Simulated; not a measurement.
**How far is this Ca2Ta3O from the hull?**

Method: DFT PBE, scalar-relativistic, plane waves, PAW. All cells share a 420 eV cutoff and Γ-centred k meshes spaced at most about 0.3 Å⁻¹ (about 0.25 or finer for metals, 2π included). No spin polarisation.

The zero of energy is the elements' standard structures at the same level (O₂ as a molecule); no fitted shifts are applied.

Temperature and zero-point effects are left out. Spin–orbit coupling, which can matter for Ta, is left out. A magnetic state wasn't ruled out in cells without spin, among them Ca2Ta3O P4mm.

The competitors are the elements and 12 reference phases of this chemical system (from databases or known types, among them Ca2Ta2O7, Ca4Ta2O9, CaO, CaTa2O6, CaTa4O11, Ta2O3, Ta2O5, Ta4O), relaxed at the same level; some compounds that the Crystallography Open Database lists (CaO2, Ta2O, Ta3O8) aren't among them, so the margin is a lower bound.

The candidate was reached from: random cell.

```xyz
6
Lattice="3.9382 0.0000 0.0000 0.0000 3.9382 0.0000 0.0000 0.0000 9.1033" Properties=species:S:1:pos:R:3 pbc="T T T"
Ca    1.9691    1.9691    0.3153
Ca    0.0000    0.0000    3.0567
Ta    0.0000    1.9691    5.9906
Ta    1.9691    0.0000    5.9906
Ta    0.0000    0.0000    7.8624
O     0.0000    0.0000    0.8111
```

The lowest competing mixture at this composition:

| phase | space group | source | share of atoms | ΔE_f (eV/atom) |
| --- | --- | --- | --- | --- |
| Ca | - | element | 0.1667 | 0.000 |
| Ta | - | element | 0.5000 | -0.0011 |
| CaO | Fm-3m (No. 225) | Materials Project | 0.3333 | -2.947 |

The lowest database cell of Ta (-0.0011) lies slightly below the reference, hence the non-zero entry.

**Question.** What are the hull's energy here, the candidate's formation energy and its margin?

**Answer.** The hull lies at -0.983 eV/atom, the weighted sum of the last column. The candidate has -0.297 eV/atom, which is at least 0.69 eV/atom above it. The candidate matches no cell in the subsets of the Crystallography Open Database and the Materials Project at hand. A phase this far over the hull is unlikely to be made.
